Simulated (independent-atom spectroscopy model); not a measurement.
# Ion backscattering of InAgP₂Se₆

Material: InAgP₂Se₆, density 4.617 g/cm³ (from a DFT-relaxed cell). Calculated for a thin film: kinematic factor at the mean atomic weight, Rutherford cross section in the laboratory frame with L'Ecuyer screening, area = atoms × cross section. Energy loss, isotope splitting and nuclear resonances are left out, resolution is ideal, and atoms about as light as the ion give no peak.

Conditions: 2 MeV ⁴He ions, scattering angle 170°.

| energy (keV) | assignment | relative intensity | kinematic factor | cross section (b/sr) |
| --- | --- | --- | --- | --- |
| 1194 | P | 6.3 | 0.5970 | 0.286 |
| 1635 | Se | 100.0 | 0.8176 | 1.50 |
| 1726 | Ag | 31.8 | 0.8630 | 2.87 |
| 1741 | In | 34.6 | 0.8707 | 3.12 |
